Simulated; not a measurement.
GdAl3 in space group P6_3/mmc (No. 194; Gd on 2c, Al on 6h), r²SCAN in a plane-wave PAW code, all energies at zero smearing, with the estimated change up to a 700 eV cutoff added, with one set of potentials and settings (totals compare only within such a set). Cell of 8 atoms (2 Gd, 6 Al): -21938.586 eV.

```tsv
element	reference phase	E (eV/atom)
Gd	P6_3/mmc, 2 atoms in the cell, spin-polarised	-9346.2400
Al	Fm-3m, 1 atoms in the cell	-540.4083
```

Formation energy per atom, worked out: (-21938.586 − 2×(-9346.2400) − 6×(-540.4083))/8 = -0.457 eV/atom (-44 kJ per mol of atoms), at 0 K, without zero-point energy or fitted corrections.

The first step of the workflow began from a Materials Project structure, measured or hypothetical; the Crystallography Open Database copy checked does not list it. Whether it is the stable phase at ambient conditions was not checked. The r²SCAN relaxation kept the symmetry of its start, as lowered by the spin order; whether a distortion lowers the energy is not shown. Spin order of the final state: antiferromagnetic, chosen from 5 collinear starts compared on coarse meshes (ties went to the first, and starts can fall back to one state), not a proven ground state. The 4f shell is in the valence, and the state reached may lie above the lowest one. Other orbital occupations within this spin state were not tried. No Hubbard U is applied. The references are the lowest solids computed at this level, not always the standard phases. Spin–orbit coupling is left out wherever it is not named.

Potentials: the later of the program's two PAW sets.
